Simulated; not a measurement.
Unnamed-code input:

Unnamed-code input:
```yaml
crystal:
  lattice:
    - [4.790655672, 0.0, 0.0]
    - [0.0, 4.790655672, 0.0]
    - [0.0, 0.0, 4.790655672]
  atoms:
    - { symbol: Ca, position: [0.5, 0.0, 0.5] }
    - { symbol: Ca, position: [0.0, 0.5, 0.5] }
    - { symbol: Ca, position: [0.5, 0.5, 0.0] }
    - { symbol: Ge, position: [0.0, 0.0, 0.0] }
    - { symbol: N, position: [0.5, 0.5, 0.5] }
kpoints:
  mp_grid: { grid: [9, 9, 9] }
  band_path:
    path:
      - [[0.0, 0.0, 0.0], [0.0, 0.5, 0.0], [0.5, 0.5, 0.0], [0.0, 0.0, 0.0], [0.5, 0.5, 0.5], [0.0, 0.5, 0.0]]  # Γ-X-M-Γ-R-X
      - [[0.5, 0.5, 0.5], [0.5, 0.5, 0.0]]  # R-M
    npoints: 18
hamiltonian:
  xc: r2scan
  pseudopotentials: { kind: paw }
scf:
  n_extra_bands: 10
  convergence: { dr2_threshold: 0.0000000001 }
  occupations: { method: gaussian, width: 0.05 }
checkpoint: { write: metal.run }
output:
  forces: true
  stress: true
  eigenvalues: true
  cutoff_correction: 700 eV
  dos:
    e_range: [-15.0, 12.0]
    de: 0.05
    nscf_kmesh: { grid: [13, 13, 13] }
    projected: { site_lists: { cell: [Ca, Ge, N] } }
```

Output (shortened):

```
Pseudopotentials: kind: paw
Pseudopotential: Ca, paw, valence charge 10
Pseudopotential: Ge, paw, valence charge 14
Pseudopotential: N, paw, valence charge 5
Functional definition: r2SCAN
Crystal: 5 atoms, lattice volume = 109.947 Å³
Basis set: ecut = 500 eV, 2801 PW (Γ), exchange–correlation on 144×144×144 points (64 copies of the dense FFT grid, shifted against one another)
Bands: 35, of which v1, the nominal top of the filled ones, is band 25 counted from 1 (24 counted from 0)
Symmetry: 48 space group operations
Space group: Pm-3m (ITA 221), of the structure as read, at distance tolerance 4.8e-5 Å
k-points: 35 of 729
PAW frozen core: Ca, regenerated for the run's functional
PAW frozen core: Ge, regenerated for the run's functional
PAW frozen core: N, regenerated for the run's functional
Initial wavefunctions: pseudopotential atomic-orbital guess
Eigensolver: davidson
Functional: x = r2scan, c = r2scan; τ floored in thin density (d = 2e-4 eV/Å³)
SCF iter   1: F=—  HF=-10156.883805 eV  |F-HF|=—  |Δ(HF+E_count)|=         —  Δρ=7.13e-3  dr2=8.45e-2  dr2_τ=8.03e-2  ethr=1.77e-3  ⟨swp⟩=9.9  Hψ=6721  notcnv=0  defer=6
all-band conjugate gradients solve this SCF's bands
preconditioner: auto → Kerker (q_TF=auto, 2.384 Å⁻¹)
SCF iter   2: F=—  HF=-10157.070674 eV  |F-HF|=—  |Δ(HF+E_count)|=   1.87e-1  Δρ=4.13e-3  dr2=3.18e-2  dr2_τ=3.61e-4  ethr=1.73e-4  ⟨swp⟩=2.3  Hψ=2508  notcnv=0  defer=132
SCF iter   3: F=—  HF=-10157.065078 eV  |F-HF|=—  |Δ(HF+E_count)|=   5.60e-3  Δρ=1.93e-3  dr2=7.16e-3  dr2_τ=2.86e-4  ethr=6.49e-5  ⟨swp⟩=3.0  Hψ=2076  notcnv=0  defer=132
SCF iter   4: F=—  HF=-10157.063853 eV  |F-HF|=—  |Δ(HF+E_count)|=   1.22e-3  Δρ=7.72e-4  dr2=9.71e-4  dr2_τ=1.88e-4  ethr=1.46e-5  ⟨swp⟩=2.1  Hψ=1833  notcnv=0  defer=132
SCF iter   5: F=—  HF=-10157.063782 eV  |F-HF|=—  |Δ(HF+E_count)|=   7.10e-5  Δρ=3.39e-4  dr2=1.76e-4  dr2_τ=1.57e-5  ethr=1.98e-6  ⟨swp⟩=2.0  Hψ=1348  notcnv=0  defer=132
SCF iter   6: F=—  HF=-10157.063798 eV  |F-HF|=—  |Δ(HF+E_count)|=   1.62e-5  Δρ=1.20e-4  dr2=2.07e-5  dr2_τ=1.07e-6  ethr=3.59e-7  ⟨swp⟩=2.0  Hψ=1265  notcnv=0  defer=132
SCF iter   7: F=—  HF=-10157.063799 eV  |F-HF|=—  |Δ(HF+E_count)|=   4.11e-7  Δρ=4.47e-5  dr2=4.84e-6  dr2_τ=2.20e-7  ethr=4.21e-8  ⟨swp⟩=2.1  Hψ=1422  notcnv=0  defer=132
SCF iter   8: F=—  HF=-10157.063799 eV  |F-HF|=—  |Δ(HF+E_count)|=   2.12e-7  Δρ=1.06e-5  dr2=2.38e-7  dr2_τ=3.13e-9  ethr=9.89e-9  ⟨swp⟩=2.7  Hψ=1780  notcnv=0  defer=132
SCF iter  11: F=-10157.063799 eV  HF=-10157.063799 eV  |F-HF|=2.55e-11  |Δ(HF+E_count)|=  7.40e-10  Δρ=2.07e-7  dr2=5.12e-11  dr2_τ=2.82e-12  ethr=1.00e-12  ⟨swp⟩=8.9  Hψ=6081  notcnv=0
SCF 1 converged in 11 iterations: F = -10157.063799 eV  dr2 = 5.12e-11
NSCF: frozen V_eff on 110 k-points
NSCF: frozen V_eff on 84 k-points
SCF converged after 11 iterations
Free energy (F): -10157.063799 eV
Harris-Foulkes:  -10157.063799 eV  (|F-HF|=2.55e-11)
Internal energy: -10157.058858 eV  (E = F + TS)
E sigma→0 (E₀):  -10157.061328 eV
Entropy (-TS):   -0.004941 eV (-0.988 meV/atom)
Estimated correction to a cutoff of 700 eV: -0.006674 eV
Fermi energy:    7.386209 eV
--- Per-component energies (eV) ---
  E_band       = -563.818883
  E_kinetic    = 1077.425373
  E_local      = -4721.533024  (includes V_loc(G=0)·N_el)
  E_nonlocal   = 653.303502
  E_hartree    = 1822.856832
  E_xc         = -539.967299
  E_vxc        = -735.439944  (∫ρ·V_xc dr)
  E_paw        = -4753.095361  (= ΣΔE_a)
  E_vpaw       = -526.979806  (= ΣTr[D̂ρ^β])
  E_aug_tail   = 0.000014  (compensation charges beyond the density's cutoff)
  E_vtau       = 43.691353  (kinetic-family band-sum trace: ∫τ·v_τ [+ j·A + Jᵃ·Aᵃ] dr)
  E_ewald      = -3694.271571
  E_core_change = -1.777326  (= ΣΔE_core)
  E_smearing   = -0.004941  (= −TS)
  E_closure    =  0.000000  (closes the sum)
  Σ components = -10157.063799   (vs F -10157.063799, Δ=0.00e0)
  [band-id]    e_kinetic+e_local+e_nonlocal+2·e_hartree+e_vxc+e_vpaw+e_augmentation_tail+e_vtau = -563.818867   (vs E_band -563.818883, Δ=1.65e-5)
--- Forces (eV/Å), atoms counted from 1 ---
  atom   1  Ca     0.00000000     0.00000000     0.00000000
  atom   2  Ca     0.00000000     0.00000000     0.00000000
  atom   3  Ca     0.00000000     0.00000000     0.00000000
  atom   4  Ge     0.00000000     0.00000000     0.00000000
  atom   5  N      0.00000000     0.00000000     0.00000000
  max |Σ_I F_I| component: 0.0 eV/Å
--- Stress (GPa, compression-positive) ---
       -0.000110       0.000000       0.000000
        0.000000      -0.000110       0.000000
        0.000000       0.000000      -0.000110
  P = ⅓ Tr σ = -0.0001 GPa (-0.001 kbar)
  The stress holds the Pulay correction. Without it, at fixed plane waves, as pw.x and ABINIT print it: P = -0.0332 GPa
  The stress includes an estimate of the error left by incomplete SCF convergence (largest component  0.0000 GPa …
--- Band table (eV; the first three rows and the last of 35) ---
  k-point 0: bands = ["-34.0925", "-34.0012", "-34.0012", "-16.2105", "-16.2105", "-16.2105", "-16.2078", "-16.2078", "-14.4462", "-14.4462", "-14.4462", "-14.2651", "-14.2651", "-14.2651", "-13.9701", "-13.9701", "-13.9701", "-5.4852", "-0.2931", "6.6492", "6.6492", "6.6492", "8.4627", "8.4627", "8.4627", "8.8632", "8.8632", "9.9522", "9.9522", "9.9522", "10.4559", "12.8449", "12.8449", "12.8449", "14.1068"]
  k-point 1: bands = ["-34.0900", "-34.0036", "-34.0012", "-16.2107", "-16.2107", "-16.2105", "-16.2079", "-16.2077", "-14.4396", "-14.4394", "-14.4394", "-14.2673", "-14.2673", "-14.2661", "-13.9876", "-13.9746", "-13.9746", "-5.4406", "-0.2527", "6.4440", "6.6426", "6.6426", "7.7481", "8.2588", "8.2588", "8.9575", "9.3328", "10.0012", "10.2597", "10.2597", "10.9147", "12.7423", "12.9230", "12.9230", "14.1117"]
  k-point 2: bands = ["-34.0830", "-34.0104", "-34.0011", "-16.2113", "-16.2113", "-16.2105", "-16.2083", "-16.2074", "-14.4205", "-14.4205", "-14.4199", "-14.2741", "-14.2741", "-14.2684", "-14.0346", "-13.9863", "-13.9863", "-5.3256", "-0.1458", "5.9924", "6.6285", "6.6285", "6.8682", "7.9022", "7.9022", "9.2228", "9.8210", "10.1406", "10.9168", "10.9168", "11.7452", "12.4724", "13.1378", "13.1378", "14.0600"]
  k-point 34: bands = ["-34.0323", "-34.0296", "-34.0296", "-16.2108", "-16.2108", "-16.2108", "-16.2066", "-16.2066", "-14.6446", "-14.4724", "-14.4706", "-14.4706", "-14.1484", "-14.1484", "-14.1467", "-13.8729", "-13.8729", "-4.3876", "0.3469", "5.0277", "5.0588", "5.0588", "6.6286", "6.6374", "6.6374", "10.6846", "10.6916", "10.6916", "11.9412", "11.9412", "12.0435", "12.2478", "13.2737", "13.2737", "14.7982"]
  band table: 35 of 35 bands, residual norms ≤ 1.0e-3 eV
```

Cost: about 60 core-seconds (a rough figure) on shared cores.

The first step of the workflow began from a Materials Project structure, measured or hypothetical; the Crystallography Open Database files this formula in space group No. 221, but the cells were not matched. Whether it is the stable phase at ambient conditions was not checked. The r²SCAN relaxation kept the symmetry of its start; whether a distortion lowers the energy is not shown. With an odd number of electrons in the cell and no spin polarisation, the count alone makes it a metal. Scalar-relativistic: spin–orbit coupling is off unless named, which matters more the heavier the elements.

Potentials: the later of the program's two PAW sets.

The unnamed code is a plane-wave DFT program.
